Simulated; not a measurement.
SnSb2Te4:
```xyz
7
Lattice="2.1626 1.2486 13.5943 -2.1626 1.2486 13.5943 0.0000 -2.4972 13.5943" Properties=species:S:1:pos:R:3 pbc="T T T"
Sn     0.0000     0.0000     0.0000
Sb     0.0000     0.0000    23.3546
Sb     0.0000     0.0000    17.4283
Te     0.0000     0.0000    35.2715
Te     0.0000     0.0000     5.5115
Te     0.0000     0.0000    29.0698
Te     0.0000     0.0000    11.7132
```

Relaxed with PBE+D3(BJ). Special points in fractions of this cell's reciprocal vectors: Γ (0.000, 0.000, 0.000); T (0.500, 0.500, 0.500); H2 (0.828, 0.172, 0.500); H0 (0.500, -0.172, 0.172); L (0.500, 0.000, 0.000); S0 (0.336, -0.336, 0.000); S2 (0.664, 0.000, 0.336); F (0.500, 0.000, 0.500).

List the band energies nearest the Fermi level at these points for DFT-PBE+D3(BJ) with spin–orbit coupling with PAW potentials.

In eV from the Fermi level; about four levels below and three above (degenerate sets whole), none deeper than 8.9 eV; points with the same levels are listed once.

```json
[
 {"k": "Γ", "below": "-0.72 -0.72 -0.30 -0.30", "above": "0.21 0.21 0.31 0.31"},
 {"k": "T", "below": "-1.05 -1.05 -0.17 -0.17", "above": "0.15 0.15 0.36 0.36"},
 {"k": "H2", "below": "-1.23 -1.23 -0.75 -0.75", "above": "0.75 0.75 1.18 1.18"},
 {"k": "L", "below": "-1.52 -1.52 -0.79 -0.79", "above": "0.44 0.44 1.00 1.00"},
 {"k": "S0", "below": "-1.06 -1.06 -0.86 -0.86", "above": "0.90 0.90 0.95 0.95"},
 {"k": "F", "below": "-1.40 -1.40 -0.39 -0.39", "above": "0.20 0.20 0.69 0.69"}
]
```

Space group R-3m. The workflow started from a Materials Project entry (that database holds measured and hypothetical structures alike); the Crystallography Open Database files this formula in space group No. 166, but the cells were not matched. Its standing as an ambient phase is unchecked. The PBE+D3(BJ) relaxation kept the symmetry of its start; its stability against distortions is not shown here. On the 8×8×8 mesh this run has a gap of 0.16 eV; the place of the Fermi level within a gap is a matter of convention and smearing, so only differences between levels carry meaning.

Potentials: the later of the program's two PAW sets.
